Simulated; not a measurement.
A starting guess for Ta2SiN:

```yaml
crystal:
  lattice:
    - [2.94677, 0.00000, 0.00000]
    - [-1.47339, 2.55198, 0.00000]
    - [0.00000, 0.00000, 13.20895]
  atoms:
    - { symbol: Si, position: [0.33333, 0.66667, 0.75000] }
    - { symbol: Si, position: [0.66667, 0.33333, 0.25000] }
    - { symbol: Ta, position: [0.33333, 0.66667, 0.08600] }
    - { symbol: Ta, position: [0.66667, 0.33333, 0.58600] }
    - { symbol: Ta, position: [0.66667, 0.33333, 0.91400] }
    - { symbol: Ta, position: [0.33333, 0.66667, 0.41400] }
    - { symbol: N, position: [0.00000, 0.00000, 0.00000] }
    - { symbol: N, position: [0.00000, 0.00000, 0.50000] }
```

### Question
What pressure and largest force component does plane-wave PAW PBE find here?

### Answer
37.0 GPa and 4.43 eV/Å.

### Question
Cell and atoms are relaxed under the start's symmetry. What changes?

### Answer
The volume grows by 10.3 % and the energy changes by -313 meV/atom; space group P6_3/mmc. Structure at the end of this first relaxation, on a coarse k-mesh:
```yaml
crystal:
  lattice:
    - [3.23630, 0.00000, 0.00000]
    - [-1.61815, 2.80272, 0.00000]
    - [0.00000, 0.00000, 12.07848]
  atoms:
    - { symbol: Si, position: [0.33333, 0.66667, 0.75000] }
    - { symbol: Si, position: [0.66667, 0.33333, 0.25000] }
    - { symbol: Ta, position: [0.33333, 0.66667, 0.09577] }
    - { symbol: Ta, position: [0.66667, 0.33333, 0.59577] }
    - { symbol: Ta, position: [0.66667, 0.33333, 0.90423] }
    - { symbol: Ta, position: [0.33333, 0.66667, 0.40423] }
    - { symbol: N, position: [0.00000, 0.00000, 0.00000] }
    - { symbol: N, position: [0.00000, 0.00000, 0.50000] }
```

The start of the workflow was typed in or built on a structure type; neither database checked (COD, Materials Project) lists it. Whether it is the stable phase at ambient conditions was not checked. Symmetry was held in the PBE relaxation; its stability against distortions is not shown here. The run is not spin-polarised. Spin–orbit coupling is left out wherever it is not named.

Potentials: the later of the program's two PAW sets.
